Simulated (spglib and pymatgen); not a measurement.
Space group P2₁/c (No. 14); a = 3.9435 Å, b = 7.7811 Å, c = 7.5394 Å, α = 90.00°, β = 90.10°, γ = 90.00°

| atom | site | symmetry | x | y | z |
|---|---|---|---|---|---|
| W | 4e | 1 | 0.0540 | 0.7842 | 0.2452 |
| O | 4e | 1 | 0.0011 | 0.0134 | 0.2493 |
| O | 4e | 1 | 0.0012 | 0.7496 | 0.4984 |
| O | 4e | 1 | 0.4937 | 0.2699 | 0.2507 |

Problem. Which reflections appear in the electron diffraction pattern down [101]?

Solution. one of each Friedel pair, out to 0.69 1/Å (kinematic intensities, thin crystal, no double diffraction; above 0.5 % of the strongest):

| hkl | g (1/Å) | d (Å) | I (%) |
|---|---|---|---|
| 020 | 0.257 | 3.891 | 100 |
| 1 2 -1 | 0.385 | 2.601 | 4.7 |
| 1 -2 -1 | 0.385 | 2.601 | 4.7 |
| 1 3 -1 | 0.480 | 2.083 | 1.6 |
| 1 -3 -1 | 0.480 | 2.083 | 1.6 |
| 040 | 0.514 | 1.945 | 50 |
| 2 0 -2 | 0.572 | 1.748 | 24 |
| 2 1 -2 | 0.586 | 1.706 | 11 |
| 2 -1 -2 | 0.586 | 1.706 | 11 |
| 1 4 -1 | 0.588 | 1.700 | 12 |
| 1 -4 -1 | 0.588 | 1.700 | 12 |
| 2 2 -2 | 0.627 | 1.595 | 4.7 |
| 2 -2 -2 | 0.627 | 1.595 | 4.7 |
| 2 3 -2 | 0.690 | 1.450 | 5.7 |
| 2 -3 -2 | 0.690 | 1.450 | 5.7 |

The structure is the DFT-relaxed one (GGA, GGA+U or r2SCAN) of Materials Project entry mp-636148. Worked out with spglib and pymatgen to 0.01 Å.
